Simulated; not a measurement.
LuIn$_{3}$:
```xyz
4
Lattice="4.5206 0.0000 0.0000 0.0000 4.5206 0.0000 0.0000 0.0000 4.5206" Properties=species:S:1:pos:R:3 pbc="T T T"
Lu     0.0000     0.0000     0.0000
In     0.0000     2.2603     2.2603
In     2.2603     0.0000     2.2603
In     2.2603     2.2603     0.0000
```

Relaxed with PBEsol. Special points in fractions of this cell's reciprocal vectors: Γ (0.000, 0.000, 0.000); X (0.000, 0.500, 0.000); M (0.500, 0.500, 0.000); R (0.500, 0.500, 0.500).

Q: List the band energies nearest the Fermi level at these points for PBEsol in a plane-wave PAW code.

A: In eV from the Fermi level; about four levels below and three above (degenerate sets whole), none deeper than 8.9 eV; points with the same levels are listed once.

```tsv
k	below	above
Γ	-2.83 -2.83 -1.80 -1.80 -1.80	2.04 2.34 2.34 2.34
X	-1.53 -1.53 -1.20 -1.04	1.36 1.36 1.43
M	-5.23 -5.23 -4.37 -0.36 -0.36	1.29 1.96 2.17
R	-3.96 -2.75 -2.75 -2.75	0.62 3.36 3.36
```

Space group Pm-3m (Cu3Au type). The workflow started from an entry of the Crystallography Open Database (COD). Whether it is the stable phase at ambient conditions was not checked. The cell was relaxed with PBEsol under the symmetry of its start; of distortions, only those at the zone centre were tested. Spin–orbit coupling is left out wherever it is not named.

Potentials: the later of the program's two PAW sets.
